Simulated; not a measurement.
Cd2TeSe in space group P-4m2 (No. 115; Cd on 2g, Te on 1d, Se on 1b) at seven volumes, PBEsol (plane waves, PAW), shape and atoms relaxed at each. One row is withheld.

```tsv
V (Å³/atom)	P (GPa)	gap on the k-mesh (eV)
28.256	?	?
29.188	3.31	0.52
30.119	1.51	0.46
31.051	0.00	0.40
31.983	-1.27	0.35
32.914	-2.34	0.29
33.846	-3.24	0.24
```

Question: Fit the shown pressures and predict the withheld one.

Answer: P = (3/2)B₀(x^(7/2) − x^(5/2))[1 + (3/4)(B′ − 4)(x − 1)] with x = (V₀/V)^(2/3). Least squares on the six rows gives V₀ = 31.051 Å³/atom, B₀ = 46.1 GPa, B′ = 4.77. At V = 28.256, x = 1.0649 and P = 5.45 GPa. The run itself gave 5.45 GPa.

Question: Do the same for the gap.

Answer: A parabola in y = ln(V/V₀) gives E_g = 0.40 + (-1.9)y + (0)y² eV; at y = -0.0943 that is 0.58 eV. The run gave 0.58 eV.

The first step of the workflow began from a Materials Project structure, measured or hypothetical; the Crystallography Open Database copy checked does not list it. Whether it is the stable phase at ambient conditions was not checked. The cell was relaxed with PBEsol under the symmetry of its start; of distortions, only those at the zone centre were tested. Spin–orbit coupling is left out wherever it is not named.

Potentials: the later of the program's two PAW sets.
